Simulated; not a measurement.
Ni:
```
CELL_PARAMETERS angstrom
      0.00000     1.73178     1.73178
      1.73178     0.00000     1.73178
      1.73178     1.73178     0.00000
ATOMIC_POSITIONS crystal
  Ni 0.00000 0.00000 0.00000
```
The run started spin-polarised and ended ferromagnetic.

Relaxed with PBEsol. Special points in fractions of this cell's reciprocal vectors: Γ (0.000, 0.000, 0.000); X (0.500, 0.000, 0.500); U (0.625, 0.250, 0.625); K (0.375, 0.375, 0.750); L (0.500, 0.500, 0.500); W (0.500, 0.250, 0.750).

Q: List band energies around the Fermi level at these points for PBEsol (plane waves, PAW).

A: In eV from the Fermi level; up to four levels below and up to three above (degenerate sets whole), none deeper than 8.9 eV; … stands for higher levels left out, some of which still lie below the Fermi level (such as the occupied e_g pair at Γ in both spins); points with the same levels are listed once.

```
k                      below           above
---  -----------------------  --------------
Γ ↑        -2.59 -2.59 -2.59               …
X ↑  -4.51 -0.55 -0.45 -0.45               …
U ↑  -4.00 -2.26 -1.15 -0.72               …
L ↑  -2.58 -2.58 -0.60 -0.60               …
W ↑  -3.29 -3.29 -1.40 -0.44               …
Γ ↓        -1.85 -1.85 -1.85               …
X ↓              -4.65 -3.91  0.11 0.40 0.40
U ↓  -3.84 -3.46 -1.66 -0.53          0.11 …
L ↓  -4.77 -1.95 -1.95 -0.56               …
W ↓  -3.66 -2.70 -2.70 -0.80          0.41 …
```

Space group Fm-3m (fcc (Cu type)). The PBEsol relaxation kept the symmetry of its start. Magnetic state: ferromagnetic, chosen from 3 collinear starts compared on coarse meshes (ties went to the first, and starts can fall back to one state), not a proven ground state. Textbook magnetic order: ferromagnetic.

Potentials: the earlier of the program's two PAW sets. The files were generated under PBE; for other functionals the program regenerates the frozen cores, and for LDA and PBEsol the local potential too.
